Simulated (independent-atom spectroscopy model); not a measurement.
## Ba₃Cr₂WO₉: ion backscattering

Material: Ba₃Cr₂WO₉, density 6.711 g/cm³ (from a DFT-relaxed cell). Calculated for a thin film: kinematic factor at the mean atomic weight, Rutherford cross section in the laboratory frame with L'Ecuyer screening, area = atoms × cross section. Energy loss, isotope splitting and nuclear resonances are left out, resolution is ideal, and atoms about as light as the ion give no peak.

Conditions: 2.3 MeV ⁴He ions, scattering angle 160°.

```
energy (keV)  assignment  relative intensity  kinematic factor  cross section (b/sr)
         853           O                 5.5            0.3708                0.0590
        1705          Cr                12.2            0.7414                 0.592
        2054          Ba               100.0            0.8931                  3.23
        2114           W                58.0            0.9190                  5.62
```
